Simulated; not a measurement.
Input file for the program:

Input:
```yaml
crystal:
  lattice:
    - [5.1275610712, 0.0, 0.0]
    - [0.0, 5.2115571479, 0.0]
    - [-0.883190219, 0.0, 5.221427425]
  atoms:
    - { symbol: Zr, position: [0.7228459769, 0.9567179924, 0.7905014463] }
    - { symbol: Zr, position: [0.2771540231, 0.0432820076, 0.2094985537] }
    - { symbol: Zr, position: [0.2771540231, 0.4567179924, 0.7094985537] }
    - { symbol: Zr, position: [0.7228459769, 0.5432820076, 0.2905014463] }
    - { symbol: O, position: [0.0700494161, 0.1634383276, 0.8412766314] }
    - { symbol: O, position: [0.9299505839, 0.8365616724, 0.1587233686] }
    - { symbol: O, position: [0.9299505839, 0.6634383276, 0.6587233686] }
    - { symbol: O, position: [0.0700494161, 0.3365616724, 0.3412766314] }
    - { symbol: O, position: [0.5513688701, 0.2577245923, 0.0205165799] }
    - { symbol: O, position: [0.4486311299, 0.7422754077, 0.9794834201] }
    - { symbol: O, position: [0.4486311299, 0.7577245923, 0.4794834201] }
    - { symbol: O, position: [0.5513688701, 0.2422754077, 0.5205165799] }
kpoints:
  mp_grid: { grid: [6, 6, 6] }
  band_path:
    path:
      - [[0.0, 0.0, 0.0], [0.0, 0.5, 0.0], [0.0, 0.5, 0.5], [0.0, 0.0, 0.5], [0.0, 0.0, 0.0], [-0.5, 0.0, 0.5], [-0.5, 0.5, 0.5], [0.0, 0.5, 0.0], [-0.5, 0.5, 0.0], [-0.5, 0.0, 0.0], [0.0, 0.0, 0.0]]  # Γ-Z-D-B-Γ-A-E-Z-C_2-Y_2-Γ
      - [VBM, CBM]
    npoints: 11
basis: { xc_grid: 2 }
hamiltonian:
  xc: pbesol
  pseudopotentials: { paw: { folder: ./paw }, kind: paw }
scf:
  n_extra_bands: 24
  convergence: { dr2_threshold: 0.0000000001 }
  occupations: { method: fixed }
checkpoint: { write: static.run }
output:
  forces: true
  stress: true
  eigenvalues: true
  cutoff_correction: 700 eV
  dos:
    e_range: [-15.0, 12.0]
    de: 0.05
    nscf_kmesh: { grid: [8, 8, 8] }
    projected: { site_lists: { cell: [O, Zr] } }
```

Output (shortened):

```
Pseudopotential: Zr, paw, valence charge 12
Pseudopotential: O, paw, valence charge 6
Functional definition: PBEsol
Crystal: 12 atoms, lattice volume = 139.530 Å³
Basis set: ecut = 420 eV, 2735 PW (Γ), exchange–correlation on 72×72×72 points (8 copies of the dense FFT grid, shifted against one another)
Bands: 72, of which v1, the nominal top of the filled ones, is band 48 counted from 1 (47 counted from 0)
Symmetry: 4 space group operations
Space group: P21/c (ITA 14), of the structure as read, at distance tolerance 5.2e-5 Å
k-points: 80 of 216
SCF iter   1: F=—  HF=-21023.645504 eV  |F-HF|=—  |Δ(HF+E_count)|=         —  Δρ=5.20e-2  dr2=3.44e0  ethr=3.10e-3  ⟨swp⟩=4.2  Hψ=19263  notcnv=0  defer=1545
preconditioner: auto → Resta (q_TF=auto, 2.563 Å⁻¹)
SCF iter   2: F=—  HF=-21023.335615 eV  |F-HF|=—  |Δ(HF+E_count)|=   3.10e-1  Δρ=3.04e-2  dr2=1.09e0  ethr=3.10e-3  ⟨swp⟩=2.0  Hψ=6827  notcnv=0  defer=1737
SCF iter   3: F=—  HF=-21023.273505 eV  |F-HF|=—  |Δ(HF+E_count)|=   6.21e-2  Δρ=1.51e-2  dr2=3.18e-1  ethr=1.13e-3  ⟨swp⟩=2.0  Hψ=6481  notcnv=0  defer=1709
SCF iter   4: F=—  HF=-21023.210731 eV  |F-HF|=—  |Δ(HF+E_count)|=   6.28e-2  Δρ=3.05e-3  dr2=1.15e-2  ethr=3.32e-4  ⟨swp⟩=2.1  Hψ=7674  notcnv=0  defer=1760
SCF iter   5: F=—  HF=-21023.217726 eV  |F-HF|=—  |Δ(HF+E_count)|=   7.00e-3  Δρ=1.71e-3  dr2=3.37e-3  ethr=1.20e-5  ⟨swp⟩=2.0  Hψ=6814  notcnv=0  defer=1760
SCF iter   6: F=—  HF=-21023.217503 eV  |F-HF|=—  |Δ(HF+E_count)|=   2.23e-4  Δρ=5.61e-4  dr2=3.54e-4  ethr=3.51e-6  ⟨swp⟩=2.0  Hψ=7061  notcnv=0  defer=1760
SCF iter   7: F=—  HF=-21023.217632 eV  |F-HF|=—  |Δ(HF+E_count)|=   1.29e-4  Δρ=1.27e-4  dr2=1.87e-5  ethr=3.69e-7  ⟨swp⟩=2.0  Hψ=6248  notcnv=0  defer=1419
SCF iter   8: F=—  HF=-21023.217639 eV  |F-HF|=—  |Δ(HF+E_count)|=   7.51e-6  Δρ=1.77e-5  dr2=4.50e-7  ethr=1.95e-8  ⟨swp⟩=2.0  Hψ=6694  notcnv=0  defer=1417
SCF iter  11: F=-21023.217639 eV  HF=-21023.217639 eV  |F-HF|=1.82e-11  |Δ(HF+E_count)|=  4.22e-10  Δρ=1.41e-7  dr2=3.05e-11  ethr=1.00e-12  ⟨swp⟩=11.4  Hψ=30407  notcnv=0
SCF 1 converged in 11 iterations: F = -21023.217639 eV  dr2 = 3.05e-11
NSCF: frozen V_eff on 80 k-points
NSCF: frozen V_eff on 80 k-points
NSCF: frozen V_eff on 80 k-points
NSCF: frozen V_eff on 76 k-points
NSCF: frozen V_eff on 16 k-points
NSCF: frozen V_eff on 27 k-points
NSCF: frozen V_eff on 19 k-points
NSCF: frozen V_eff on 7 k-points
NSCF: frozen V_eff on 123 k-points
NSCF: frozen V_eff on 170 k-points
SCF converged after 11 iterations
Free energy (F): -21023.217639 eV
Harris-Foulkes:  -21023.217639 eV  (|F-HF|=1.82e-11)
Internal energy: -21023.217639 eV  (E = F + TS)
E sigma→0 (E₀):  -21023.217639 eV
Estimated correction to a cutoff of 700 eV: -0.030769 eV
Fermi energy:    10.443742 eV
--- Per-component energies (eV) ---
  E_band       = -364.843609
  E_kinetic    = 2618.867593
  E_local      = -4936.716188  (includes V_loc(G=0)·N_el)
  E_nonlocal   = 714.971447
  E_hartree    = 1713.764032
  E_xc         = -1187.480839
  E_vxc        = -1464.823589  (∫ρ·V_xc dr)
  E_paw        = -12892.316895  (= ΣΔE_a)
  E_vpaw       = -724.676952  (= ΣTr[D̂ρ^β])
  E_aug_tail   = 0.006124  (compensation charges beyond the density's cutoff)
  E_ewald      = -7055.258100
  E_core_change = 0.945187  (= ΣΔE_core)
  E_smearing   =  0.000000  (= −TS)
  E_closure    = 0.000000  (closes the sum)
  Σ components = -21023.217639   (vs F -21023.217639, Δ=0.00e0)
  [band-id]    e_kinetic+e_local+e_nonlocal+2·e_hartree+e_vxc+e_vpaw+e_augmentation_tail = -364.843501   (vs E_band -364.843609, Δ=1.08e-4)
--- Forces (eV/Å), atoms counted from 1 ---
  atom   1  Zr    -0.00050058     0.00125159     0.00082380
  atom   2  Zr     0.00050058    -0.00125159    -0.00082380
  atom   3  Zr     0.00050058     0.00125159    -0.00082380
  atom   4  Zr    -0.00050058    -0.00125159     0.00082380
  atom   5  O     -0.00059155    -0.00057792     0.00040291
  atom   6  O      0.00059155     0.00057792    -0.00040291
  atom   7  O      0.00059155    -0.00057792    -0.00040291
  atom   8  O     -0.00059155     0.00057792     0.00040291
  atom   9  O     -0.00014123     0.00041503    -0.00107129
  atom  10  O      0.00014123    -0.00041503     0.00107129
  atom  11  O      0.00014123     0.00041503     0.00107129
  atom  12  O     -0.00014123    -0.00041503    -0.00107129
  max |Σ_I F_I| component: 0.00e0 eV/Å
--- Stress (GPa, compression-positive) ---
        0.001735       0.000000      -0.005741
        0.000000      -0.000116       0.000000
       -0.005741       0.000000       0.002131
  P = ⅓ Tr σ = 0.0012 GPa (0.012 kbar)
--- Band table (eV; the first three rows and the last of 80) ---
  k-point 0: bands = ["-36.8804", "-36.8127", "-36.8048", "-36.8026", "-15.6197", "-15.5568", "-15.5544", "-15.1885", "-15.0946", "-15.0428", "-14.9731", "-14.9394", "-14.8985", "-14.8660", "-14.8208", "-14.7368", "-7.1193", "-6.1058", "-5.9287", "-5.8286", …
  k-point 1: bands = ["-36.8757", "-36.8160", "-36.8049", "-36.8040", "-15.5945", "-15.5290", "-15.5105", "-15.2231", "-15.1405", "-15.0154", "-14.9685", "-14.9580", "-14.8997", "-14.8608", "-14.8272", "-14.7869", "-7.0018", "-6.0746", "-5.9257", "-5.7961", …
  k-point 2: bands = ["-36.8627", "-36.8277", "-36.8052", "-36.8051", "-15.5203", "-15.4578", "-15.3951", "-15.2857", "-15.2524", "-15.0323", "-14.9649", "-14.9536", "-14.9148", "-14.8865", "-14.8534", "-14.8428", "-6.6858", "-5.9948", "-5.9169", "-5.8859", …
  k-point 79: bands = ["-36.8343", "-36.8343", "-36.8158", "-36.8158", "-15.5857", "-15.5857", "-15.5214", "-15.5214", "-14.9717", "-14.9717", "-14.8991", "-14.8991", "-14.8811", "-14.8811", "-14.8043", "-14.8043", "-6.4028", "-6.4028", "-6.1359", "-6.1359", …
```

Cost: around 110 core-seconds (rough) on shared cores.

Space group P2_1/c. The PBEsol relaxation kept the symmetry of its start. No spin polarisation was allowed. Scalar-relativistic: spin–orbit coupling is off unless named, which matters more the heavier the elements.

Potentials: the earlier of the program's two PAW sets. The files were generated under PBE; for other functionals the program regenerates the frozen cores, and for LDA and PBEsol the local potential too.

The program is a plane-wave DFT code.
